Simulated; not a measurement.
SrScO2F:
```cif
data_FO2ScSr
_chemical_formula_sum 'Sr1 Sc1 O2 F1'
_space_group_name_H-M_alt 'P 1'
_space_group_IT_number 1
_cell_length_a 4.09252
_cell_length_b 4.09252
_cell_length_c 4.02626
_cell_angle_alpha 90.000
_cell_angle_beta 90.000
_cell_angle_gamma 90.000
loop_
_space_group_symop_operation_xyz
  'x, y, z'
loop_
_atom_site_label
_atom_site_type_symbol
_atom_site_fract_x
_atom_site_fract_y
_atom_site_fract_z
_atom_site_occupancy
Sr1 Sr 0.50000 0.50000 0.50000 1
Sc1 Sc 0.00000 0.00000 0.00000 1
O1 O 0.50000 0.00000 0.00000 1
O2 O 0.00000 0.50000 0.00000 1
F1 F 0.00000 0.00000 0.50000 1
```

Relaxed with PBEsol. PBEsol in a plane-wave PAW code gives a gap of 3.22 eV.

### Question
What gap does HSE06 give on the same cell (PAW)?

### Answer
4.86 eV, 1.63 eV more. The hybrid was solved on a coarser mesh and at special points; the gap given is the minimum over both.

```csv
k,v1 PBEsol,c1 PBEsol,v1 HSE06,c1 HSE06
Γ,-0.40,3.22,-0.49,4.86
Z,-0.49,3.96,-0.60,5.80
M,-0.10,4.96,…,…
A,0.00,4.70,…,…
R,-1.15,4.35,…,…
X,-1.07,3.68,…,…
```

### Question
Top valence (v1) and lowest conduction level (c1) in eV from each method's valence maximum (which need not be a listed point): supply the withheld HSE06 values.

### Answer

- M, v1 HSE06: -0.10
- M, c1 HSE06: 6.74
- A, v1 HSE06: 0.00
- A, c1 HSE06: 6.36
- X, v1 HSE06: -1.28
- X, c1 HSE06: 5.56
- R, v1 HSE06: -1.37
- R, c1 HSE06: 6.20

Cost on shared cores: the PBEsol run (SCF on a 7×7×7 mesh, then bands and DOS) around 40 core-seconds (rough), the HSE06 run (SCF on 4×4×4, then a few points) very roughly 110 core-seconds; the tasks are unlike.

Space group P4/mmm. The start of the workflow was typed in or built on a structure type; neither database checked (COD, Materials Project) lists it. Whether it is the stable phase at ambient conditions was not checked. The PBEsol relaxation kept the symmetry of its start. At this level the phase is dynamically unstable (imaginary phonons). The run is not spin-polarised. The volume moved by -17 % from the start of the relaxation. Spin–orbit coupling is left out wherever it is not named.

Potentials: the earlier of the program's two PAW sets. The files were generated under PBE; for other functionals the program regenerates the frozen cores, and for LDA and PBEsol the local potential too.
